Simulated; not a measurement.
LaAlO$_{3}$:
```xyz
5
Lattice="3.7381 0.0000 0.0000 0.0000 3.7381 0.0000 0.0000 0.0000 3.7381" Properties=species:S:1:pos:R:3 pbc="T T T"
La     1.8691     1.8691     1.8691
Al     0.0000     0.0000     0.0000
O      0.0000     1.8691     0.0000
O      1.8691     0.0000     0.0000
O      0.0000     0.0000     1.8691
```

Relaxed with LDA.

### Question
Which orbitals make up the states near the band edges in plane-wave PAW LDA?

### Answer
Top 1 eV of the valence band: O 2p 91 %. Bottom 1 eV of the conduction band: La 4f 81 %, La 5d 16 %. Projections are on Löwdin-orthogonalised atomic valence shells; empty p or d shells of many metals are not among them.

### Question
Tabulate the density of states.

### Answer
States/eV per cell of 5 atoms, in 0.25 eV bins, energy from the valence-band maximum.

```
E (eV)  total  O 2p  La 4f  La 5d
------  -----  ----  -----  -----
-7.85    0.00  0.00   0.00   0.00
-7.60    0.10  0.07   0.00   0.00
-7.35    0.19  0.14   0.00   0.00
-7.10    0.28  0.20   0.01   0.00
-6.85    0.38  0.27   0.01   0.01
-6.60    0.51  0.36   0.01   0.02
-6.35    0.68  0.48   0.01   0.03
-6.10    0.92  0.66   0.01   0.05
-5.85    1.40  1.00   0.01   0.08
-5.60    1.39  0.99   0.01   0.09
-5.35    1.04  0.74   0.01   0.07
-5.10    0.74  0.53   0.01   0.05
-4.85    0.66  0.47   0.01   0.06
-4.60    1.74  1.26   0.02   0.14
-4.35    2.26  1.66   0.02   0.20
-4.10    1.88  1.41   0.02   0.16
-3.85    2.49  1.89   0.03   0.20
-3.60    3.19  2.45   0.04   0.25
-3.35    2.13  1.65   0.02   0.15
-3.10    1.67  1.34   0.01   0.10
-2.85    3.48  2.74   0.03   0.38
-2.60    7.80  6.15   0.07   0.95
-2.35    4.20  3.41   0.07   0.42
-2.10    3.64  3.05   0.07   0.27
-1.85    3.75  3.25   0.09   0.19
-1.60    2.97  2.60   0.10   0.12
-1.35    2.89  2.48   0.12   0.15
-1.10    4.84  4.28   0.14   0.23
-0.85    4.09  3.66   0.10   0.18
-0.60    3.78  3.43   0.09   0.13
-0.35    4.64  4.30   0.10   0.10
-0.10    2.27  2.12   0.06   0.05
0.15     0.00  0.00   0.00   0.00
0.40     0.00  0.00   0.00   0.00
0.65     0.00  0.00   0.00   0.00
0.90     0.00  0.00   0.00   0.00
1.15     0.00  0.00   0.00   0.00
1.40     0.00  0.00   0.00   0.00
1.65     0.00  0.00   0.00   0.00
1.90     0.00  0.00   0.00   0.00
2.15     0.00  0.00   0.00   0.00
2.40     0.00  0.00   0.00   0.00
2.65     0.00  0.00   0.00   0.00
2.90     0.00  0.00   0.00   0.00
3.15     0.00  0.00   0.00   0.00
3.40     0.00  0.00   0.00   0.00
3.65     0.08  0.00   0.01   0.07
3.90     0.30  0.01   0.06   0.21
4.15     0.77  0.02   0.32   0.39
4.40     7.95  0.09   6.95   0.77
4.65    14.42  0.18  13.78   0.33
4.90    23.41  0.25  22.65   0.30
5.15     9.16  0.50   8.43   0.17
5.40     0.74  0.06   0.50   0.16
5.65     0.78  0.08   0.35   0.33
```

Space group Pm-3m (cubic perovskite). This is a known high-temperature phase of the composition, computed here at zero pressure and temperature. Symmetry was held in the LDA relaxation. At this level the phase is dynamically unstable (imaginary phonons). Spin–orbit coupling is left out wherever it is not named.

Potentials: the earlier of the program's two PAW sets. The files were generated under PBE; for other functionals the program regenerates the frozen cores, and for LDA and PBEsol the local potential too.
